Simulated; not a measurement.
With the unnamed program at the PBE+D3(BJ) level (PAW), MoS₂ in the hexagonal phase (P6_3/mmc; Mo on 2b, S on 4f) relaxes to a = 3.156 Å, c = 12.126 Å. Mo has 6 nearest neighbours from 2.40 Å (trigonal prismatic); S has 3 nearest neighbours from 2.40 Å (trigonal pyramidal). Against the elements it lies at -0.93 eV/atom, with no fitted shifts.

It is gapped at this level: 0.82 eV (indirect). The valence maximum lies at Γ and the conduction minimum on the K–Γ line, 44 % of the way from K (6 equivalent valleys). Gap from PBE+D3(BJ) with spin–orbit coupling: 0.81 eV. Electrons at the band edge weigh 0.48, 0.64, 0.83 mₑ (principal values). The hole mass is 0.67, 0.67, 0.90 mₑ (principal values).

The bulk modulus is 39.6 GPa.

The first step of the workflow began from a Materials Project structure, measured or hypothetical. Its sites differ from those of the usual phase in this space group: another stacking or structure type. Symmetry was held in the PBE+D3(BJ) relaxation; its stability against distortions is not shown here. The run is not spin-polarised. The references are the lowest solids computed at this level, not always the standard phases. Scalar-relativistic: spin–orbit coupling is off unless named, which matters more the heavier the elements.

Potentials: the later of the program's two PAW sets.
